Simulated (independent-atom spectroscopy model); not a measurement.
Calculated thin-foil intensities (RBEB ionisation, xraylib yields and rates) for an ideal detector. Only a fixed set of main lines is modelled (Kα, Kβ; from Sc Lℓ, Lη, Lα, Lβ1-4,6,15, Lγ1-3; from Gd Mα and Mβ, which are rough), and Siegbahn partners within 80 eV are merged at their weighted mean. Lines under 0.5 % are left out. Conditions: 200 keV beam, spectrum up to 10 keV.

Question: Which composition gives this spectrum?

| energy (keV) | relative intensity |
| --- | --- |
| 1.037 | 4.9 |
| 1.068 | 1.9 |
| 1.188 | 100.0 |
| 1.219 | 42.3 |
| 1.291 | 5.5 |
| 1.582 | 0.83 |
| 1.806 | 20.8 |
| 1.872 | 8.9 |
| 1.943 | 1.2 |
| 5.177 | 1.2 |
| 5.843 | 28.5 |
| 6.438 | 1.9 |
| 6.457 | 12.7 |
| 6.571 | 2.7 |
| 6.844 | 4.8 |
| 7.484 | 2.2 |
| 7.784 | 1.1 |
| 9.876 | 84.0 |

In this model the signal per atom, relative to the largest, is 0.961 for the peak at 1.188, 1.00 for the peak at 1.806, 0.913 for the peak at 5.843.

A. Sr₂Eu₂Ge₅
B. Sr₂Eu₂Ge₁₁
C. Sr₂Eu₂Ge₉
D. Sr₂Eu₃Ge₁₀

Answer: D. Assignments: 1.037 Ge Lℓ, 1.068 Ge Lη, 1.188 Ge Lα1,2, 1.219 Ge Lβ1, 1.291 Ge Lβ3,4, 1.582 Sr Lℓ, 1.806 Sr Lα1,2, 1.872 Sr Lβ1, 1.943 Sr Lβ3,4, 5.177 Eu Lℓ, 5.843 Eu Lα1,2, 6.438 Eu Lβ4, 6.457 Eu Lβ1, 6.571 Eu Lβ3, 6.844 Eu Lβ2,15, 7.484 Eu Lγ1, 7.784 Eu Lγ2,3, 9.876 Ge Kα1,2. Intensity over signal per atom gives Ge 100.0/0.961 ≈ 100, Sr 20.8/1.00 ≈ 21, Eu 28.5/0.913 ≈ 31, in the ratio 10 : 2 : 3.
